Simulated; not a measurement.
Sr2ZrTiO6:
Space group P4/mmm (No. 123); a = b = 4.0310 Å, c = 7.9949 Å, α = β = γ = 90.00°

| atom | site | symmetry | x | y | z |
|---|---|---|---|---|---|
| Sr | 2g | 4mm | 0.0000 | 0.0000 | 0.2358 |
| O | 2h | 4mm | 0.5000 | 0.5000 | 0.2383 |
| Ti | 1c | 4/mmm | 0.5000 | 0.5000 | 0.0000 |
| O | 2f | mmm. | 0.0000 | 0.5000 | 0.0000 |
| Zr | 1d | 4/mmm | 0.5000 | 0.5000 | 0.5000 |
| O | 2e | mmm. | 0.0000 | 0.5000 | 0.5000 |

This is the PBEsol-relaxed structure.

Problem. All from PBEsol (plane waves, PAW), unless another level is named. Give the gap with spin–orbit coupling.

Solution. 1.84 eV.

Problem. Next, the hole effective mass with spin–orbit coupling?

Solution. 0.93, 0.93, 13 mₑ (principal values).

Problem. Next, the conduction-band minimum?

Solution. at Γ.

Problem. And the weight of the conduction-edge state by species (Voronoi cells)?

Solution. Ti 80 %, O 17 %, Sr 3 %.

Problem. Give the weight of the valence-edge state by species (Voronoi cells).

Solution. O 99 %.

The start of the workflow was typed in or built on a structure type; neither database checked (COD, Materials Project) lists it. Whether it is the stable phase at ambient conditions was not checked. The cell was relaxed with PBEsol under the symmetry of its start. At this level the phase is dynamically unstable (imaginary phonons). The workflow began spin-polarised and lost its moments. Scalar-relativistic: spin–orbit coupling is off unless named, which matters more the heavier the elements.

Potentials: the earlier of the program's two PAW sets. The files were generated under PBE; for other functionals the program regenerates the frozen cores, and for LDA and PBEsol the local potential too.
